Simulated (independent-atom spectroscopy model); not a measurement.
X-ray reflectivity of In₂O₃ / SiC / Ag / Si

Calculated: specular X-ray reflectivity by Parratt recursion with Névot-Croce roughness and Henke factors; no beam divergence or background; θ is the grazing angle of incidence, not 2θ. Photon energy 6930.3 eV; layers from the top.

| layer | density (g/cm³) | thickness (nm) | roughness of its top (nm) |
| --- | --- | --- | --- |
| In₂O₃ | 7.1 | 19.2 | 0.18 |
| SiC | 3.21 | 3.81 | 0.59 |
| Ag | 9.3 | 43.1 | 0.81 |
| Si | 2.33 | substrate | 0.39 |

| θ (°) | log₁₀ R |
| --- | --- |
| 0.07 | -0.02 |
| 0.09 | -0.02 |
| 0.11 | -0.02 |
| 0.13 | -0.03 |
| 0.15 | -0.03 |
| 0.17 | -0.04 |
| 0.19 | -0.05 |
| 0.21 | -0.05 |
| 0.23 | -0.06 |
| 0.25 | -0.07 |
| 0.27 | -0.08 |
| 0.29 | -0.09 |
| 0.31 | -0.10 |
| 0.33 | -0.11 |
| 0.35 | -0.14 |
| 0.37 | -0.17 |
| 0.39 | -0.22 |
| 0.41 | -0.33 |
| 0.43 | -0.56 |
| 0.45 | -0.47 |
| 0.47 | -0.52 |
| 0.49 | -0.85 |
| 0.51 | -1.72 |
| 0.53 | -1.86 |
| 0.55 | -1.27 |
| 0.57 | -1.00 |
| 0.59 | -1.03 |
| 0.61 | -1.11 |
| 0.63 | -1.23 |
| 0.65 | -1.68 |
| 0.67 | -2.39 |
| 0.69 | -3.19 |
| 0.71 | -2.35 |
| 0.73 | -1.72 |
| 0.75 | -1.66 |
| 0.77 | -1.71 |
| 0.79 | -1.59 |
| 0.81 | -1.65 |
| 0.83 | -2.03 |
| 0.85 | -2.43 |
| 0.87 | -2.54 |
| 0.89 | -3.63 |
| 0.91 | -2.80 |
| 0.93 | -2.31 |
| 0.95 | -2.39 |
| 0.97 | -2.36 |
| 0.99 | -2.10 |
| 1.01 | -2.12 |
| 1.03 | -2.50 |
| 1.05 | -2.77 |
| 1.07 | -2.63 |
| 1.09 | -3.00 |
| 1.11 | -4.02 |
| 1.13 | -2.87 |
| 1.15 | -2.80 |
| 1.17 | -3.16 |
| 1.19 | -2.84 |
| 1.21 | -2.58 |
| 1.23 | -2.78 |
| 1.25 | -3.30 |

The reflectivity stays below one half from 0.41° on. Away from its ends the grid shows 9 minima deeper than 0.02 in log₁₀ R, and log₁₀ R is -3.3 at 1.25°. Above the critical angle this step would barely resolve the fastest fringes.
